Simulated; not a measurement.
NbAu2 (space group P6/mmm)

```cif
data_Au2Nb
_chemical_formula_sum 'Nb1 Au2'
_space_group_name_H-M_alt 'P 1'
_space_group_IT_number 1
_cell_length_a 4.68744
_cell_length_b 4.68744
_cell_length_c 2.76720
_cell_angle_alpha 90.000
_cell_angle_beta 90.000
_cell_angle_gamma 120.000
loop_
_space_group_symop_operation_xyz
  'x, y, z'
loop_
_atom_site_label
_atom_site_type_symbol
_atom_site_fract_x
_atom_site_fract_y
_atom_site_fract_z
_atom_site_occupancy
Nb1 Nb 0.00000 0.00000 0.00000 1
Au1 Au 0.66667 0.33333 0.50000 1
Au2 Au 0.33333 0.66667 0.50000 1
```

E(V) scan at fixed shape, V₀ the volume above. Symmetry pins the atoms to their sites.

These are PBE (plane waves to 420 eV, PAW, scalar-relativistic) values and carry that method's errors. k mesh 12×12×17 (Γ-centred), Fermi-Dirac smearing 0.05 eV. E stands for the smeared free energy. Compression counts positive. NbAu2 is run without spin polarisation. NbAu2 was relaxed with its symmetry unable to fall. Spin-orbit coupling is left out, though Au is heavy. ΔE is measured from the relaxed starting cell.

Task: Estimate the ΔE (meV/atom) and P (GPa) for V/V₀ = 0.940, 0.955, 0.970, 0.985, 1.015, 1.030, 1.045, 1.060.

Result: 
| V/V₀ | ΔE (meV/atom) | P (GPa) |
|---|---|---|
| 0.940 | 40 | 13.0 |
| 0.955 | 22 | 9.3 |
| 0.970 | 9 | 5.9 |
| 0.985 | 2 | 2.8 |
| 1.015 | 2 | -2.6 |
| 1.030 | 8 | -4.9 |
| 1.045 | 18 | -7.0 |
| 1.060 | 31 | -8.9 |

(A scan under strain: stresses follow from slopes of the energy per volume, elastic moduli from its curvatures.)
